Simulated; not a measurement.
Input for the program (plane-wave DFT, PAW):

```yaml
crystal:
  lattice:
    - [0.0, 5.4286806135, 5.4286806135]
    - [5.4286806135, 0.0, 5.4286806135]
    - [5.6492578135, 5.6492578135, -0.2205772]
  atoms:
    - { symbol: Rb, position: [0.2314918183, 0.2314918183, 0.3055245452] }
    - { symbol: Rb, position: [0.7685081817, 0.7685081817, 0.6944754548] }
    - { symbol: Rb, position: [0.5, 0.5, 0.5] }
    - { symbol: Ba, position: [0.0, 0.0, 0.0] }
basis:
  ecutwfc: 420
kpoints:
  mp_grid: { grid: [6, 6, 6] }
hamiltonian:
  xc: pbesol
scf:
  occupations: { method: gaussian, width: 0.1 }
output:
  forces: true
  stress: true
  eigenvalues: true
```

It can be run as
```bash
dft run input.yaml --threads 1 --pin off --backend cpu --events-out ev --progress --plain --runs-dir out  # memory cap (--max-ram) not shown
```

The calculation used an electronic-structure code, DFT PBEsol, scalar-relativistic, plane waves, PAW.

Part of what the program printed, abridged:

```
Pseudopotentials: kind: paw
Pseudopotential: Rb, paw, valence charge 9, recommended cutoff 420 eV (normal)
Pseudopotential: Ba, paw, valence charge 10, recommended cutoff 420 eV (normal)
Functional definition: PBEsol
Crystal: 4 atoms, lattice volume = 339.474 Å³
Basis set: ecut = 420 eV, 6647 PW (Γ), exchange–correlation on 108×108×108 points (8 copies of the dense FFT grid, shifted against one another)
Bands: 23, of which v1, the nominal top of the filled ones, is band 19 counted from 1 (18 counted from 0)
Symmetry: 12 space group operations
Space group: R-3m (ITA 166), of the structure as read, at distance tolerance 7.0e-5 Å
k-points: 32 of 216
Initial density: superposition of atomic densities (neutral atoms: chi_scale 0, normalization atom), corrected by the library's trained network
Initial wavefunctions: pseudopotential atomic-orbital guess
Functional: x = pbesol(κ = 0.804, μ = 0.12345679), c = pbesol(β = 0.046)
SCF iter   1: F=—  HF=-15512.891932 eV  |F-HF|=—  |Δ(HF+E_count)|=         —  Δρ=1.26e-3  dr2=5.84e-3  ethr=1.77e-3  ⟨swp⟩=8.8  Hψ=4061  notcnv=0
SCF iter   2: F=—  HF=-15512.894293 eV  |F-HF|=—  |Δ(HF+E_count)|=   2.36e-3  Δρ=7.01e-4  dr2=2.42e-3  ethr=1.58e-5  ⟨swp⟩=2.4  Hψ=1519  notcnv=0
SCF iter   3: F=—  HF=-15512.894822 eV  |F-HF|=—  |Δ(HF+E_count)|=   5.29e-4  Δρ=2.03e-4  dr2=3.60e-4  ethr=6.54e-6  ⟨swp⟩=2.0  Hψ=814  notcnv=0
SCF iter   4: F=—  HF=-15512.894834 eV  |F-HF|=—  |Δ(HF+E_count)|=   1.17e-5  Δρ=7.30e-5  dr2=5.73e-5  ethr=9.73e-7  ⟨swp⟩=2.0  Hψ=817  notcnv=0
SCF iter   5: F=—  HF=-15512.894766 eV  |F-HF|=—  |Δ(HF+E_count)|=   6.74e-5  Δρ=2.12e-5  dr2=6.35e-6  ethr=1.55e-7  ⟨swp⟩=2.1  Hψ=857  notcnv=0
SCF iter   6: F=—  HF=-15512.894765 eV  |F-HF|=—  |Δ(HF+E_count)|=   1.28e-6  Δρ=7.83e-6  dr2=7.82e-7  ethr=1.72e-8  ⟨swp⟩=3.0  Hψ=1054  notcnv=0
SCF iter   7: F=-15512.894765 eV  HF=-15512.894765 eV  |F-HF|=2.79e-8  |Δ(HF+E_count)|=   2.02e-7  Δρ=2.64e-6  dr2=6.42e-8  ethr=2.70e-10  ⟨swp⟩=6.6  Hψ=4098  notcnv=0
SCF 1 converged in 7 iterations: F = -15512.894765 eV  dr2 = 6.42e-8
SCF converged after 7 iterations
Free energy (F): -15512.894765 eV
Harris-Foulkes:  -15512.894765 eV  (|F-HF|=2.79e-8)
Internal energy: -15512.868915 eV  (E = F + TS)
E sigma→0 (E₀):  -15512.881840 eV
Entropy (-TS):   -0.025850 eV (-6.463 meV/atom)
Fermi energy:    2.513667 eV
--- Per-component energies (eV) ---
  E_band       = -460.087620
  E_kinetic    = 737.132086
  E_local      = -2555.975221  (includes V_loc(G=0)·N_el)
  E_nonlocal   = 583.738355
  E_hartree    = 730.318085
  E_xc         = -547.058823
  E_vxc        = -534.337398  (∫ρ·V_xc dr)
  E_paw        = -12848.202276  (= ΣΔE_a)
  E_vpaw       = -151.280585  (= ΣTr[D̂ρ^β])
  E_aug_tail   = -0.000005  (compensation charges beyond the density's cutoff)
  E_ewald      = -1613.343560
  E_core_change = 0.522445  (= ΣΔE_core)
  E_smearing   = -0.025850  (= −TS)
--- Forces (eV/Å), atoms counted from 1 ---
  atom   1  Rb    -0.09526046    -0.09526046     0.09526046
  atom   2  Rb     0.09526046     0.09526046    -0.09526046
  atom   3  Rb     0.00000000     0.00000000     0.00000000
  atom   4  Ba     0.00000000     0.00000000     0.00000000
--- Stress (GPa, compression-positive) ---
       -0.220110      -0.046351       0.046351
       -0.046351      -0.220110       0.046351
        0.046351       0.046351      -0.220110
  P = ⅓ Tr σ = -0.2201 GPa (-2.201 kbar)
--- Band table (eV; the first three rows and the last of 32) ---
  k-point 0: bands = ["-27.5842", "-26.0676", "-25.9672", "-25.9657", "-12.6770", "-12.6770", "-12.6628", "-10.1897", "-10.1897", "-10.1459", "-10.0850", "-10.0850", "-10.0740", "-10.0542", "-10.0406", "-10.0406", "0.3331", "3.0014", "3.0217", "3.0217", "3.1041", "3.1041", "3.6520"]
  k-point 1: bands = ["-27.5842", "-26.0676", "-25.9672", "-25.9658", "-12.6771", "-12.6771", "-12.6628", "-10.1902", "-10.1902", "-10.1465", "-10.0842", "-10.0842", "-10.0718", "-10.0564", "-10.0409", "-10.0409", "0.4569", "2.7431", "3.0516", "3.0516", "3.1199", "3.1199", "3.3080"]
  k-point 2: bands = ["-27.5841", "-26.0676", "-25.9671", "-25.9658", "-12.6771", "-12.6771", "-12.6627", "-10.1910", "-10.1910", "-10.1474", "-10.0825", "-10.0825", "-10.0688", "-10.0595", "-10.0416", "-10.0416", "0.8145", "2.0722", "3.0600", "3.0600", "3.0792", "3.2404", "3.2404"]
  k-point 31: bands = ["-27.5841", "-26.0674", "-25.9666", "-25.9666", "-12.6775", "-12.6773", "-12.6628", "-10.1939", "-10.1919", "-10.1539", "-10.0872", "-10.0621", "-10.0610", "-10.0537", "-10.0517", "-10.0509", "1.5661", "1.9181", "2.4035", "2.4545", "3.1052", "3.4622", "3.4781"]
```

Self-consistency was reached.

The PBEsol single point behind this (4 atoms in its input) needed 7 s (wall time) on one thread (processor not recorded). The program was a development build.
